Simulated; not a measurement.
**B5P and its competing phases**

Method: DFT PBE, scalar-relativistic, plane waves, PAW. All cells share a 420 eV cutoff and Γ-centred k meshes spaced about 0.3 Å⁻¹ or finer (0.25 for metals, 2π included). No spin polarisation.

Energies over the elements count from the elements' standard structures at the same level, with no fitted energy shifts. The references include black phosphorus.

All energies are static (0 K, no zero-point motion). The reference form of P is held partly by dispersion forces, which this level lacks.

The competitors are the elements and 2 reference phases of this chemical system (from databases or known types: B6P, BP), relaxed at the same level; other known phases may be missing.

The candidate was reached from: a cell proposed by chemical analogy.

```cif
data_structure
_symmetry_space_group_name_H-M 'P4mm'
_symmetry_Int_Tables_number 99
_cell_length_a 4.2794
_cell_length_b 4.2794
_cell_length_c 4.4158
_cell_angle_alpha 90.000
_cell_angle_beta 90.000
_cell_angle_gamma 90.000
_cell_volume 80.87
loop_
_atom_site_label
_atom_site_type_symbol
_atom_site_symmetry_multiplicity
_atom_site_Wyckoff_symbol
_atom_site_fract_x
_atom_site_fract_y
_atom_site_fract_z
_atom_site_occupancy
B1 B 1 b 0.50000 0.50000 0.20927 1
B2 B 4 f 0.50000 0.19456 0.45500 1
P1 P 1 b 0.50000 0.50000 0.78073 1
```

The lowest competing mixture at this composition:

```tsv
phase	space group	source	share of atoms	ΔE_f (eV/atom)
BP	F-43m (No. 216)	Materials Project	0.0667	-0.429
B6P	R-3m (No. 166)	Materials Project	0.9333	-0.297
```

Question: What are the hull's energy here, the candidate's formation energy and its margin?

Answer: The hull lies at -0.306 eV/atom, the weighted sum of the last column. The candidate has 0.103 eV/atom, which is 0.41 eV/atom above it. The candidate matches no cell in the subsets of the Crystallography Open Database and the Materials Project at hand. A phase this far over the hull is unlikely to be made. It holds B–B nets (shortest 1.67 Å).
